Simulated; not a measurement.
A run. Input:

Input:
```yaml
crystal:
  lattice:
    - [0.0, 1.7815412213, 1.7815412213]
    - [1.7815412213, 0.0, 1.7815412213]
    - [1.7815412213, 1.7815412213, 0.0]
  atoms:
    - { symbol: Cu, position: [0.0, 0.0, 0.0] }
kpoints:
  mp_grid: { grid: [20, 20, 20] }
basis: { xc_grid: 2 }
hamiltonian:
  xc: pbe
  dispersion: d3bj
  pseudopotentials: { paw: { folder: ./paw }, kind: paw }
scf:
  occupations: { method: gaussian, width: 0.1 }
relax:
  f_tol: 0.01
  max_steps: 60
  cell: { stress_tol: 0.03 }
output: { eigenvalues: true }
```

Output (shortened):

```
Pseudopotential: Cu, paw, valence charge 19
Functional definition: PBE
Crystal: 1 atoms, lattice volume = 11.309 Å³
Basis set: ecut = 420 eV, 229 PW (Γ), exchange–correlation on 36×36×36 points (8 copies of the dense FFT grid, shifted against one another)
Bands: 14, of which v1, the nominal top of the filled ones, is band 10 counted from 1 (9 counted from 0)
Symmetry: 48 space group operations
Space group: Fm-3m (ITA 225), of the structure as read, at distance tolerance 2.2e-5 Å
k-points: 256 of 8000
SCF iter   1: F=—  HF=-6626.710216 eV  |F-HF|=—  |Δ(HF+E_count)|=         —  Δρ=2.73e-1  dr2=5.02e0  ethr=3.10e-3  ⟨swp⟩=5.0  Hψ=17442  notcnv=0
preconditioner: auto → none
SCF iter   2: F=—  HF=-6625.793390 eV  |F-HF|=—  |Δ(HF+E_count)|=   9.17e-1  Δρ=3.08e-2  dr2=8.34e-2  ethr=3.10e-3  ⟨swp⟩=2.8  Hψ=8930  notcnv=0  defer=90
SCF iter   3: F=—  HF=-6625.781423 eV  |F-HF|=—  |Δ(HF+E_count)|=   1.20e-2  Δρ=1.89e-2  dr2=2.78e-2  ethr=4.39e-4  ⟨swp⟩=1.3  Hψ=4937  notcnv=0  defer=90
SCF iter   4: F=—  HF=-6625.778457 eV  |F-HF|=—  |Δ(HF+E_count)|=   2.97e-3  Δρ=1.06e-3  dr2=5.94e-5  ethr=1.46e-4  ⟨swp⟩=1.0  Hψ=3481  notcnv=0  defer=90
SCF iter   5: F=—  HF=-6625.778508 eV  |F-HF|=—  |Δ(HF+E_count)|=   5.02e-5  Δρ=9.94e-5  dr2=2.64e-7  ethr=3.13e-7  ⟨swp⟩=2.0  Hψ=4840  notcnv=0  defer=90
SCF iter   6: F=—  HF=-6625.778508 eV  |F-HF|=—  |Δ(HF+E_count)|=   8.07e-7  Δρ=3.67e-5  dr2=1.01e-7  ethr=5.26e-10  ⟨swp⟩=6.4  Hψ=15677  notcnv=0
SCF iter   7: F=-6625.778508 eV  HF=-6625.778508 eV  |F-HF|=7.73e-11  |Δ(HF+E_count)|=   1.89e-8  Δρ=9.16e-7  dr2=5.01e-11  ethr=5.26e-10  ⟨swp⟩=3.0  Hψ=9505  notcnv=0
SCF 1 converged in 7 iterations: F = -6625.778508 eV  dr2 = 5.01e-11
relax step   1: F+E_penalty+E_count = -6625.77850839 eV  Δ(F+E_penalty+E_count) = +0.000e0 eV  max|allowed force component| = 0.000e0 eV/Å  Δτ_max = 0.0000 Å  P = -0.081 GPa  Ω = 11.309 Å³  (7 SCF iters, dr2 threshold 1.00e-7 eV, accepted)
Crystal: 1 atoms, lattice volume = 11.306 Å³
iter 1 solved again at ethr=2.77e-9 eV; its pass at ethr=3.10e-3 eV (dr2=5.27e-7 eV) is discarded
SCF iter   1: F=—  HF=-6625.778513 eV  |F-HF|=—  |Δ(HF+E_count)|=         —  Δρ=8.45e-5  dr2=5.10e-7  ethr=2.77e-9  ⟨swp⟩=1.0  Hψ=19724  notcnv=0
preconditioner: auto → none
SCF iter   2: F=—  HF=-6625.778512 eV  |F-HF|=—  |Δ(HF+E_count)|=   9.03e-7  Δρ=1.03e-4  dr2=5.89e-7  ethr=2.68e-9  ⟨swp⟩=2.1  Hψ=5182  notcnv=0
SCF iter   3: F=-6625.778512 eV  HF=-6625.778512 eV  |F-HF|=3.40e-9  |Δ(HF+E_count)|=   1.59e-7  Δρ=7.17e-6  dr2=4.99e-9  ethr=8.58e-11  ⟨swp⟩=3.0  Hψ=13700  notcnv=0
SCF 2 converged in 3 iterations: F = -6625.778512 eV  dr2 = 4.99e-9
relax step   2: F+E_penalty+E_count = -6625.77851158 eV  Δ(F+E_penalty+E_count) = -3.198e-6 eV  max|allowed force component| = 0.000e0 eV/Å  Δτ_max = 0.0000 Å  P = -0.042 GPa  Ω = 11.306 Å³  energy of the carried Pulay correction = +2.193e-6 eV  (3 SCF iters, …
Crystal: 1 atoms, lattice volume = 11.303 Å³
iter 1 solved again at ethr=4.03e-9 eV; its pass at ethr=3.10e-3 eV (dr2=7.65e-7 eV) is discarded
SCF iter   1: F=—  HF=-6625.778515 eV  |F-HF|=—  |Δ(HF+E_count)|=         —  Δρ=1.00e-4  dr2=7.43e-7  ethr=4.03e-9  ⟨swp⟩=1.0  Hψ=19722  notcnv=0
preconditioner: auto → none
SCF iter   2: F=—  HF=-6625.778515 eV  |F-HF|=—  |Δ(HF+E_count)|=   8.76e-7  Δρ=1.28e-4  dr2=8.83e-7  ethr=3.91e-9  ⟨swp⟩=2.1  Hψ=5164  notcnv=0
SCF iter   3: F=—  HF=-6625.778514 eV  |F-HF|=—  |Δ(HF+E_count)|=   2.32e-7  Δρ=8.05e-6  dr2=5.76e-9  ethr=3.91e-9  ⟨swp⟩=2.0  Hψ=4840  notcnv=0
SCF iter   4: F=-6625.778514 eV  HF=-6625.778514 eV  |F-HF|=1.57e-9  |Δ(HF+E_count)|=   1.28e-9  Δρ=6.54e-6  dr2=1.18e-9  ethr=2.36e-11  ⟨swp⟩=3.1  Hψ=9525  notcnv=0
SCF 3 converged in 4 iterations: F = -6625.778514 eV  dr2 = 1.18e-9
relax step   3: F+E_penalty+E_count = -6625.77851438 eV  Δ(F+E_penalty+E_count) = -2.799e-6 eV  max|allowed force component| = 0.000e0 eV/Å  Δτ_max = 0.0000 Å  P = +0.000 GPa  Ω = 11.303 Å³  energy of the carried Pulay correction = +4.611e-6 eV  (4 SCF iters, …
Crystal: 1 atoms, lattice volume = 11.303 Å³
iter 1 solved again at ethr=1.32e-10 eV; its pass at ethr=3.10e-3 eV (dr2=2.51e-8 eV) is discarded
SCF iter   1: F=—  HF=-6625.778507 eV  |F-HF|=—  |Δ(HF+E_count)|=         —  Δρ=6.10e-6  dr2=8.29e-10  ethr=1.32e-10  ⟨swp⟩=3.9  Hψ=30102  notcnv=0
preconditioner: auto → none
SCF iter   2: F=—  HF=-6625.778506 eV  |F-HF|=—  |Δ(HF+E_count)|=   9.51e-7  Δρ=4.94e-6  dr2=1.92e-9  ethr=4.36e-12  ⟨swp⟩=2.0  Hψ=6034  notcnv=0
SCF iter   3: F=—  HF=-6625.778506 eV  |F-HF|=—  |Δ(HF+E_count)|=  3.95e-10  Δρ=2.86e-6  dr2=2.24e-10  ethr=4.36e-12  ⟨swp⟩=2.1  Hψ=5089  notcnv=0
SCF iter   4: F=—  HF=-6625.778506 eV  |F-HF|=—  |Δ(HF+E_count)|=  8.28e-11  Δρ=1.23e-6  dr2=3.43e-11  ethr=1.18e-12  ⟨swp⟩=2.0  Hψ=4898  notcnv=0
SCF iter   5: F=-6625.778506 eV  HF=-6625.778506 eV  |F-HF|=2.73e-12  |Δ(HF+E_count)|=  6.18e-11  Δρ=8.77e-8  dr2=1.48e-13  ethr=1.00e-12  ⟨swp⟩=3.0  Hψ=14439  notcnv=0
SCF 4 converged in 5 iterations: F = -6625.778506 eV  dr2 = 1.48e-13
relax step   4: F+E_penalty+E_count = -6625.77850610 eV  Δ(F+E_penalty+E_count) = +8.284e-6 eV  max|allowed force component| = 0.000e0 eV/Å  Δτ_max = 0.0000 Å  P = +0.001 GPa  Ω = 11.303 Å³  stress off target by 1.49e-3 GPa  SCF on the basis re-selected at …
basis re-selected at this cell: Δ(F+E_penalty+E_count) = +8.284e-6 eV, ΔP = +0.001 GPa vs the last step
SCF converged after 5 iterations
Stability not checked: this state was not tested for a lower state beside it, because too few of the mixer's solves of this state at the end of the SCF gave a …
Free energy (F): -6625.778506 eV
Harris-Foulkes:  -6625.778506 eV  (|F-HF|=2.73e-12)
Internal energy: -6625.777196 eV  (E = F + TS)
E sigma→0 (E₀):  -6625.777851 eV
Entropy (-TS):   -0.001311 eV (-1.311 meV/atom)
Fermi energy:    17.279636 eV
--- Per-component energies (eV) ---
  E_band       = -351.573133
  E_kinetic    = 262.679396
  E_local      = -4422.983085  (includes V_loc(G=0)·N_el)
  E_nonlocal   = 889.299308
  E_hartree    = 1874.905415
  E_xc         = -69.432522
  E_vxc        = -89.682828  (∫ρ·V_xc dr)
  E_paw        = -1814.604278  (= ΣΔE_a)
  E_vpaw       = -740.697573  (= ΣTr[D̂ρ^β])
  E_aug_tail   = 0.000827  (compensation charges beyond the density's cutoff)
  E_ewald      = -3345.031903
  E_disp       = -0.610353  (pairwise vdW)
  E_smearing   = -0.001311  (= −TS)
  E_closure    = 0.000000  (closes the sum)
  Σ components = -6625.778506   (vs F -6625.778506, Δ=0.00e0)
  [band-id]    e_kinetic+e_local+e_nonlocal+2·e_hartree+e_vxc+e_vpaw+e_augmentation_tail = -351.573125   (vs E_band -351.573133, Δ=7.99e-6)
--- Forces (eV/Å), atoms counted from 1 ---
  atom   1  Cu     0.00000000     0.00000000     0.00000000
  max |Σ_I F_I| component: 0.0 eV/Å
--- Stress (GPa, compression-positive) ---
        0.001489       0.000000       0.000000
        0.000000       0.001489       0.000000
        0.000000       0.000000       0.001489
  P = ⅓ Tr σ = 0.0015 GPa (0.015 kbar)
--- Band table (eV; the first three rows and the last of 256) ---
  k-point 0: bands = ["-95.3846", "-52.6852", "-52.6852", "-52.6852", "7.5531", "14.1591", "14.1591", "14.1591", "15.0517", "15.0517", "40.2677", "43.1565", "43.1565", "43.1565"]
  k-point 1: bands = ["-95.3842", "-52.6883", "-52.6857", "-52.6857", "7.6470", "14.1378", "14.1780", "14.1780", "15.0441", "15.0441", "39.8039", "41.8605", "42.8425", "42.8425"]
  k-point 2: bands = ["-95.3829", "-52.6974", "-52.6870", "-52.6870", "7.9262", "14.0786", "14.2286", "14.2286", "15.0269", "15.0269", "37.8355", "41.1048", "42.2410", "42.2410"]
  k-point 255: bands = ["-95.3615", "-52.7701", "-52.7701", "-52.7345", "12.9376", "13.5984", "13.5984", "15.0029", "15.8235", "23.6479", "23.6479", "25.8147", "26.4630", "46.1409"]
--- Relaxed structure (3 steps of the walk, 3 accepted, 1 SCFs on fresh bases) ---
  F+E_penalty+E_count = -6625.77850610 eV   max|allowed force component| = 0.000e0 eV/Å   (the final SCF, on the basis selected at the relaxed cell)
  cell:  # Å, volume = 11.3033 Å³
    - [0.0, 1.7812505915857426, 1.7812505915857426]
    - [1.7812505915857426, 0.0, 1.7812505915857426]
    - [1.7812505915857426, 1.7812505915857426, 0.0]
  atoms:
    - { symbol: Cu, position: [0.0, 0.0, 0.0] }
```

Cost: about 13 core-seconds (a rough figure) on shared cores.

Symmetry was held in the PBE+D3(BJ) relaxation. No spin polarisation was allowed. The pairwise dispersion correction was not fitted to metals.

Potentials: the earlier of the program's two PAW sets.

The program is a plane-wave DFT code.
